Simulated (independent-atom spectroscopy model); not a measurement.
## X-ray fluorescence of K₂TeCl₆

Material: K₂TeCl₆, density 2.667 g/cm³ (from a cell in the Crystallography Open Database). Calculated with the Sherman equation for a thick sample under monochromatic light: primary fluorescence only, ideal detector. Only a fixed set of main lines is modelled (Kα, Kβ; from Sc Lℓ, Lη, Lα, Lβ1-4,6,15, Lγ1-3; from Gd Mα and Mβ, which are rough), and Siegbahn partners within 80 eV are merged at their weighted mean. Lines under 1 keV or 0.3 % are left out.

Input settings:

```yaml
task: "xrf"
elements: ["K", "Te", "Cl"]
counts: [2, 1, 6]
density: 2.667   # g/cm^3
photon_energy: 40.0   # keV
incidence_angle: 45   # deg
take_off_angle: 45   # deg
```

Conditions: 40 keV photons, incidence 45°, take-off 45° from the surface.

```
energy (keV)  assignment  relative intensity  depth (μm)
      27.202      Te Kα2                53.1         210
      27.472      Te Kα1               100.0         210
      30.978    Te Kβ1,3                32.5         240
      31.704      Te Kβ2                 6.6         240
```

The depth is the 1/e sampling depth of each line in this geometry.

No peak is listed for K, Cl: its lines are not excited, lie outside the range or fall under the cut.
